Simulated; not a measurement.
The relaxed structure here is a generated cell of W: the first start was made by placing the elements on the sites of a structure type, and the end was not matched to a known phase here, so it may be hypothetical. Known forms of W include space group No. 229.

A relaxed structure of W. Space group Pa-3 (No. 205). The numbers are results of PBEsol (plane waves to 420 eV, PAW, scalar-relativistic), not measurements.

Space group Pa-3 (No. 205); a = b = c = 5.0610 Å, α = β = γ = 90.00°

```tsv
atom	site	symmetry	x	y	z
W	8c	.3.	0.1543	0.1543	0.1543
```

- Volume per atom: 16.20 Å³
- Density: 18.84 g/cm³
- Band gap: zero (metallic)
- Density of states at the Fermi level: about 0.37 states/eV/atom (0.05 eV Fermi–Dirac broadening, 9×9×9 k-mesh)
- Shortest distances: W–W 2.71 Å
- k-mesh: 9×9×9

Band energies at high-symmetry points (eV from the Fermi level; labels of this space group; no spin-orbit coupling), from −5 eV up to 2.6 eV:

```
point                                                                                                                                                                                      energies
-----  --------------------------------------------------------------------------------------------------------------------------------------------------------------------------------------------
Γ      -4.97 -4.97 -4.97 -3.90 -3.90 -3.90 -3.45 -3.45 -3.45 -3.16 -3.16 -3.16 -2.01 -2.01 -1.80 -1.28 -1.28 -1.28 -1.26 -1.26 -1.26 -1.08 -0.71 -0.71 0.86 0.86 0.86 1.15 1.15 1.15 2.23 2.23 2.23
X                         -4.26 -4.26 -4.07 -4.07 -2.90 -2.90 -2.85 -2.85 -2.84 -2.84 -2.32 -2.32 -1.38 -1.38 -1.03 -1.03 -0.93 -0.93 -0.40 -0.40 0.42 0.42 0.81 0.81 1.52 1.52 1.77 1.77 1.80 1.80
M                                   -4.65 -4.65 -4.65 -4.65 -3.58 -3.58 -3.58 -3.58 -2.16 -2.16 -2.16 -2.16 -1.38 -1.38 -1.38 -1.38 -0.54 -0.54 -0.54 -0.54 0.35 0.35 0.35 0.35 2.10 2.10 2.10 2.10
R                                                       -4.51 -4.51 -4.51 -4.51 -4.18 -4.18 -4.18 -4.18 -2.19 -2.19 -2.19 -2.19 -1.94 -1.94 -1.94 -1.94 -1.50 -1.50 -1.50 -1.50 2.01 2.01 2.01 2.01
X1                        -4.26 -4.26 -4.07 -4.07 -2.90 -2.90 -2.85 -2.85 -2.84 -2.84 -2.32 -2.32 -1.38 -1.38 -1.03 -1.03 -0.93 -0.93 -0.40 -0.40 0.42 0.42 0.81 0.81 1.52 1.52 1.77 1.77 1.80 1.80
```

No spin polarisation in the result.

The run could not lose the symmetry of its start; a randomly shaken copy of 8 atoms returns to this structure.
